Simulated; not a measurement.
SiOs (CsCl type, space group No. 221) is relaxed with the unnamed program at the PBEsol level (PAW). What lattice parameters of the conventional cell result?

a = 2.934 Å.

Is it a metal or does it have a gap at this level?

No gap at this level.

Space group Pm-3m (CsCl type). The workflow started from a Materials Project entry (that database holds measured and hypothetical structures alike); the Crystallography Open Database copy checked does not list it. COD files the formula under space group No. 198. Its standing as an ambient phase is unchecked. The PBEsol relaxation kept the symmetry of its start; its stability against distortions is not shown here. The run is not spin-polarised. Scalar-relativistic: spin–orbit coupling is off unless named, which matters more the heavier the elements.

Potentials: the later of the program's two PAW sets.
